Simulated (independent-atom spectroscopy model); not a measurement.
**Photoelectron survey of Cs₂NaYBr₆**

Material: Cs₂NaYBr₆, density 3.941 g/cm³ (from a cell in the Crystallography Open Database). Simulated without chemical shifts from Dirac-Slater cross sections, dipole angular factors and TPP-2M paths; analyser transmission is flat. The TPP-2M gap parameter is set to 0, which shortens the paths if the solid is an insulator. Listed are full shells bound by more than 14 eV, with kinetic energy above 150 eV and area above 1 % of the strongest (a doublet is listed only if both partners pass the cuts on binding and kinetic energy, and then whole if its stronger partner passes 1 %); Auger lines and the 2s levels of N, O and F are left out, and shallow levels are bands in real solids.

Input settings:

```yaml
task: "xps"
elements: ["Cs", "Na", "Y", "Br"]
counts: [2, 1, 1, 6]
density: 3.941   # g/cm^3
photon_energy: 1486.7   # eV
source_analyser_angle: 90   # deg
valence_electrons: 48
tpp_gap_parameter: 0.0   # eV
```

Conditions: photon energy 1486.7 eV, 90° between source and analyser.

| binding energy (eV) | assignment | relative intensity |
| --- | --- | --- |
| 22.7 | Cs 5s | 1.5 |
| 23.1 | Y 4p3/2 | 2.3 |
| 24.4 | Y 4p1/2 | 1.2 |
| 27.0 | Br 4s | 4.6 |
| 43.8 | Y 4s | 1.3 |
| 63.5 | Na 2s | 1.7 |
| 69.0 | Br 3d5/2 | 34.1 |
| 70.0 | Br 3d3/2 | 23.5 |
| 77.5 | Cs 4d5/2 | 22.0 |
| 79.8 | Cs 4d3/2 | 15.3 |
| 155.8 | Y 3d5/2 | 11.5 |
| 157.7 | Y 3d3/2 | 7.9 |
| 161.3 | Cs 4p3/2 | 18.5 |
| 172.4 | Cs 4p1/2 | 9.0 |
| 182.0 | Br 3p3/2 | 69.8 |
| 189.0 | Br 3p1/2 | 35.9 |
| 232.3 | Cs 4s | 7.8 |
| 257.0 | Br 3s | 33.4 |
| 298.8 | Y 3p3/2 | 15.6 |
| 310.6 | Y 3p1/2 | 7.9 |
| 392.0 | Y 3s | 6.6 |
| 726.6 | Cs 3d5/2 | 100.0 |
| 740.5 | Cs 3d3/2 | 68.0 |
| 1003.0 | Cs 3p3/2 | 37.5 |
| 1070.8 | Na 1s | 13.9 |
| 1071.0 | Cs 3p1/2 | 15.6 |
| 1211.0 | Cs 3s | 9.2 |
